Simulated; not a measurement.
A starting guess for MgZn$_{3}$S$_{4}$:

```xyz
32
Lattice="7.1396 4.1221 0.0000 -7.1396 4.1221 0.0000 0.0000 0.0000 10.3452" Properties=species:S:1:pos:R:3 pbc="T T T"
Zn    -1.1899     2.0610     6.4658
Zn     4.7597     4.1221     9.0521
S     -1.1899     2.0610     9.0521
S      4.7597     4.1221     1.2932
Zn    -1.1899     2.0610     1.2932
Mg     4.7597     4.1221     3.8795
S     -1.1899     2.0610     3.8795
S      4.7597     4.1221     6.4658
Zn     2.3799     4.1221     6.4658
Zn     1.1899     2.0610     9.0521
S      2.3799     4.1221     9.0521
S      1.1899     2.0610     1.2932
Zn     2.3799     4.1221     1.2932
Zn     1.1899     2.0610     3.8795
S      2.3799     4.1221     3.8795
S      1.1899     2.0610     6.4658
Zn    -1.1899     6.1831     6.4658
Zn    -2.3799     4.1221     9.0521
S     -1.1899     6.1831     9.0521
S     -2.3799     4.1221     1.2932
Mg    -1.1899     6.1831     1.2932
Zn    -2.3799     4.1221     3.8795
S     -1.1899     6.1831     3.8795
S     -2.3799     4.1221     6.4658
Mg    -4.7597     4.1221     6.4658
Mg     1.1899     6.1831     9.0521
S     -4.7597     4.1221     9.0521
S      1.1899     6.1831     1.2932
Zn    -4.7597     4.1221     1.2932
Zn     1.1899     6.1831     3.8795
S     -4.7597     4.1221     3.8795
S      1.1899     6.1831     6.4658
```

Q: What pressure and largest force component does plane-wave PAW r²SCAN find here?

A: 2.3 GPa and 0.78 eV/Å.

Q: Cell and atoms are relaxed under the start's symmetry. What changes?

A: The volume grows by 13.2 % and the energy changes by -107 meV/atom; space group C2. Structure at the end of this first relaxation, on a coarse k-mesh:
```xyz
32
Lattice="6.7936 3.9205 0.0161 -6.7936 3.9205 -0.0161 0.0233 0.0000 12.9382" Properties=species:S:1:pos:R:3 pbc="T T T"
Zn    -1.1657     1.8922     8.7159
Zn     4.5221     3.9445    11.8812
S     -1.1486     1.9333    11.1380
S      4.5133     3.9840     1.2967
Zn    -1.1574     1.8820     2.1464
Mg     4.5485     3.9091     5.4541
S     -1.1142     1.9467     4.5786
S      4.5320     3.9200     7.9174
Zn     2.3439     3.9134     8.7293
Zn     1.1806     1.8820    10.7918
S      2.3321     3.8748    11.1480
S      1.1719     1.9333     1.8002
Zn     2.3749     3.9268     2.1577
Zn     1.1890     1.8922     4.2223
S      2.2903     3.9159     4.5838
S      1.1375     1.9467     8.3596
Zn    -1.1719     5.9462     8.7193
Zn    -2.3517     3.9268    10.7805
S     -1.2119     5.9278    11.1518
S     -2.3088     3.8748     1.7902
Mg    -1.1478     5.9535     2.1315
Zn    -2.3206     3.9134     4.2089
S     -1.0993     5.8580     4.6361
S     -2.2670     3.9159     8.3545
Mg    -4.5253     3.9091     7.4841
Mg     1.1711     5.9535    10.8067
S     -4.4900     3.9840    11.6415
S      1.2352     5.9278     1.7864
Zn    -4.4988     3.9445     1.0570
Zn     1.1952     5.9462     4.2189
S     -4.5087     3.9200     5.0208
S      1.1226     5.8580     8.3021
```

The start of the workflow was typed in or built on a structure type; neither database checked (COD, Materials Project) lists it. Whether it is the stable phase at ambient conditions was not checked. The cell was relaxed with r²SCAN under the symmetry of its start; its stability against distortions is not shown here.

Potentials: the later of the program's two PAW sets.
